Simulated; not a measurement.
KNbO3 (cubic perovskite)

```cif
data_KNbO3
_chemical_formula_sum 'K1 Nb1 O3'
_space_group_name_H-M_alt 'P 1'
_space_group_IT_number 1
_cell_length_a 3.99619
_cell_length_b 3.99619
_cell_length_c 3.99619
_cell_angle_alpha 90.000
_cell_angle_beta 90.000
_cell_angle_gamma 90.000
loop_
_space_group_symop_operation_xyz
  'x, y, z'
loop_
_atom_site_label
_atom_site_type_symbol
_atom_site_fract_x
_atom_site_fract_y
_atom_site_fract_z
_atom_site_occupancy
K1 K 0.00000 0.00000 0.00000 1
Nb1 Nb 0.50000 0.50000 0.50000 1
O1 O 0.00000 0.50000 0.50000 1
O2 O 0.50000 0.50000 0.00000 1
O3 O 0.50000 0.00000 0.50000 1
```

Equation-of-state scan: isotropic scaling of the cell above, V₀ being its volume. Symmetry pins the atoms to their sites.

Method: r2SCAN (plane waves to 500 eV, PAW, scalar-relativistic). k mesh 9×9×9 (Γ-centred), Fermi-Dirac smearing 0.05 eV. Energies are smeared free energies. Stress and pressure are positive under compression. KNbO3 is run without spin polarisation. KNbO3 was relaxed with its symmetry unable to fall. This is a high-temperature form of KNbO3. ΔE is measured from the relaxed starting cell.

```
V (Å³/cell)  ΔE (eV/atom)  P (GPa)
-----------  ------------  -------
59.99                 ___     13.9
60.63              0.0214     11.2
61.26              0.0134      8.7
61.90              0.0074      6.4
62.54                 ___      4.1
63.18              0.0008      2.0
63.82              0.0000      0.0
64.46              0.0008     -1.9
65.09              0.0030     -3.7
65.73              0.0066     -5.4
66.37              0.0116     -7.0
67.01              0.0178     -8.5
67.65              0.0251    -10.0
```

Q: Complete the blanks.

A: 
- 59.99, ΔE (eV/atom): 0.0314
- 62.54, ΔE (eV/atom): 0.0032

(Under strain, the slope of the energy per volume gives the stress and its curvature an elastic modulus.)
